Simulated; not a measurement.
Sn (beta-Sn type, space group I4_1/amd)

```
Sn
1.0
   -2.91656     2.91656     1.57902
    2.91656    -2.91656     1.57902
    2.91656     2.91656    -1.57902
Sn
2
Direct
  0.75000   0.25000   0.50000
  0.00000   0.00000   0.00000
```

In each cell atom 2 (Sn, nearest neighbour Sn at 3.022 Å; its periodic images, 3.16 Å or more away, move with it) moves by s·(-0.965, 0.000, -0.261) (towards the nearest neighbour), the rest being held.

The numbers are results of PBEsol (plane waves to 420 eV, PAW, scalar-relativistic), not measurements. k mesh 13×13×13 (Γ-centred), Fermi-Dirac smearing 0.05 eV. E stands for the smeared free energy. With partly filled bands, energies and forces of such displacements shift with the k mesh and the smearing. Sn was relaxed with its symmetry unable to fall. The PAW data are the program's earlier set. The zero of ΔE is the undisplaced structure. The last digit holds for this mesh only.

```json
[
 {"s (Å)": "-0.910", "ΔE (meV/cell)": "2187.2"},
 {"s (Å)": "-0.728", "ΔE (meV/cell)": "1191.9"},
 {"s (Å)": "-0.546", "ΔE (meV/cell)": "587.1"},
 {"s (Å)": "-0.364", "ΔE (meV/cell)": "236.2"},
 {"s (Å)": "-0.182", "ΔE (meV/cell)": "57.7"},
 {"s (Å)": "0.000", "ΔE (meV/cell)": "0.0"},
 {"s (Å)": "0.182", "ΔE (meV/cell)": "66.7"},
 {"s (Å)": "0.364", "ΔE (meV/cell)": "314.0"},
 {"s (Å)": "0.546", "ΔE (meV/cell)": "881.0"},
 {"s (Å)": "0.728", "ΔE (meV/cell)": "2008.8"},
 {"s (Å)": "0.910", "ΔE (meV/cell)": "4112.6"}
]
```

**Question.** What force constant k = d²E/ds² at s = 0 does the table give?

**Answer.** 3.6 eV/Å². It is the second difference of the nearest points, corrected with the next pair.

**Question.** With k = 3.58 eV/Å² from the forces, is the well harmonic out to s = 0.910 Å?

**Answer.** ½ks² = 1480 meV/cell against the computed 4113 meV/cell, so the well is stiffer than harmonic there.

(A displaced cell: forces are minus the slopes of the energy, force constants its curvatures, and phonons follow from these.)
